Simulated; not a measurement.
LuAlN₂ in space group P3m1 (No. 156; Lu on 1b, N on 1b, Al on 1c, N on 1c) at seven volumes, DFT-PBEsol with PAW potentials, shape and atoms relaxed at each. One row is withheld.

```csv
V (Å³/atom),P (GPa),gap on the k-mesh (eV)
12.158,16.99,2.43
12.558,10.47,2.33
12.959,4.84,2.22
13.360,0.00,2.13
13.761,-4.18,2.03
14.162,?,?
14.562,-10.90,1.83
```

**Question.** Fit the shown pressures and predict the withheld one.

**Answer.** Third-order Birch–Murnaghan: P = (3/2)B₀(x^(7/2) − x^(5/2))[1 + (3/4)(B′ − 4)(x − 1)] with x = (V₀/V)^(2/3). Least squares on the six rows gives V₀ = 13.360 Å³/atom, B₀ = 149.8 GPa, B′ = 3.92. At V = 14.162, x = 0.9619 and P = -7.79 GPa. The run itself gave -7.79 GPa.

**Question.** Do the same for the gap.

**Answer.** A parabola in y = ln(V/V₀) gives E_g = 2.13 + (-3.3)y + (-1)y² eV; at y = 0.0583 that is 1.93 eV. The run gave 1.93 eV.

The start of the workflow was typed in or built on a structure type; neither database checked (COD, Materials Project) lists it. Whether it is the stable phase at ambient conditions was not checked. The cell was relaxed with PBEsol under the symmetry of its start; whether a distortion lowers the energy is not shown. Scalar-relativistic: spin–orbit coupling is off unless named, which matters more the heavier the elements.

Potentials: the earlier of the program's two PAW sets. The files were generated under PBE; for other functionals the program regenerates the frozen cores, and for LDA and PBEsol the local potential too.
